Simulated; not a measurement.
BPO$_{4}$ in space group I-4 (No. 82; P on 2a, B on 2c, O on 8g) under volume change, the unnamed program at the r²SCAN level (PAW), shape and atoms relaxed at each volume.

```
V (Å³/atom)  E − E(relaxed) (meV/atom)  P (GPa)  gap on the k-mesh (eV)
-----------  -------------------------  -------  ----------------------
9.883                              7.5     4.03                    8.52
10.198                             1.8     1.87                    8.39
10.514                             0.0     0.00                    8.27
10.829                               ?        ?                       ?
11.145                               ?        ?                       ?
```

### Question
Complete the blanks.

### Answer

- 10.829, E − E(relaxed) (meV/atom): 1.7
- 10.829, P (GPa): -1.71
- 10.829, gap on the k-mesh (eV): 8.14
- 11.145, E − E(relaxed) (meV/atom): 6.6
- 11.145, P (GPa): -3.21
- 11.145, gap on the k-mesh (eV): 8.02

### Question
What does a third-order Birch–Murnaghan fit give for V₀, B₀ and B′?

### Answer
V₀ = 10.51 Å³/atom, B₀ = 59.8 GPa, B′ = 2.9.

### Question
How does the gap respond to pressure near equilibrium?

### Answer
dE_g/d ln V ≈ -4.2 eV, so dE_g/dP = −(dE_g/d ln V)/B₀ ≈ 70 meV/GPa (for the gap sampled on this mesh).

The workflow started from an entry of the Crystallography Open Database (COD), which files this formula under 2 space groups. Whether it is the stable phase at ambient conditions was not checked. The cell was relaxed with r²SCAN under the symmetry of its start; whether a distortion lowers the energy is not shown.

Potentials: the later of the program's two PAW sets.
